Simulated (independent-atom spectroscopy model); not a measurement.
## Tb₃BWO₉: ion backscattering

Material: Tb₃BWO₉, density 7.799 g/cm³ (from a DFT-relaxed cell). Calculated for a thin film: kinematic factor at the mean atomic weight, Rutherford cross section in the laboratory frame with L'Ecuyer screening, area = atoms × cross section. Energy loss, isotope splitting and nuclear resonances are left out, resolution is ideal, and atoms about as light as the ion give no peak.

Conditions: 2 MeV ⁴He ions, scattering angle 150°.

```
energy (keV)  assignment  relative intensity  kinematic factor  cross section (b/sr)
         467           B                0.15            0.2334                0.0287
         770           O                 4.1            0.3848                0.0850
        1821          Tb               100.0            0.9103                  6.20
        1844           W                43.1            0.9219                  8.02
```
